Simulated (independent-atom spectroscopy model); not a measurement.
Calculated for a thin film: kinematic factor at the mean atomic weight, Rutherford cross section in the laboratory frame with L'Ecuyer screening, area = atoms × cross section. Energy loss, isotope splitting and nuclear resonances are left out, resolution is ideal, and atoms about as light as the ion give no peak. Conditions: 2.3 MeV ⁴He ions, scattering angle 150°.

**Question.** Which composition gives this spectrum?

| energy (keV) | relative intensity |
| --- | --- |
| 1682 | 23.9 |
| 2130 | 100.0 |

In this model the signal per atom, relative to the largest, is 0.0796 for the peak at 1682, 1.00 for the peak at 2130.

A. Ti₃Pt
B. Ti₃Pt₅
C. TiPt₈
D. TiPt₃

**Answer.** A. Assignments: 1682 Ti, 2130 Pt. Intensity over signal per atom gives Ti 23.9/0.0796 ≈ 300, Pt 100.0/1.00 ≈ 100, in the ratio 3 : 1.
